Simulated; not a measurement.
Relaxed ZrN (rock salt):

```yaml
crystal:
  lattice:
    - [0.00000, 2.29325, 2.29325]
    - [2.29325, 0.00000, 2.29325]
    - [2.29325, 2.29325, 0.00000]
  atoms:
    - { symbol: N, position: [0.00000, 0.00000, 0.00000] }
    - { symbol: Zr, position: [0.50000, 0.50000, 0.50000] }
```

Calculation: r2SCAN (plane waves to 500 eV, PAW, scalar-relativistic). k mesh 14×14×14 (Γ-centred), Fermi-Dirac smearing 0.05 eV. With partly filled bands, energies and forces of such displacements shift with the k mesh and the smearing. The PAW data are the program's earlier set. ZrN is run without spin polarisation. ZrN was relaxed with its symmetry unable to fall.

One atom of the cell was then moved (with its periodic images), all else fixed, and the forces (eV/Å) came out as:

```tsv
atom	Fx	Fy	Fz
N1	0.000	0.000	0.970
Zr2	0.000	0.000	-0.970
```

With two atoms only their relative shift counts; take Zr2 as fixed.

Question: Which atom was moved, and by which vector (Å)?

Answer: N1, by (0.00, 0.00, -0.09), 0.09 Å in all.

(For displaced atoms, the force is minus the slope of the energy, and its curvature is a force constant, which sets phonon frequencies.)
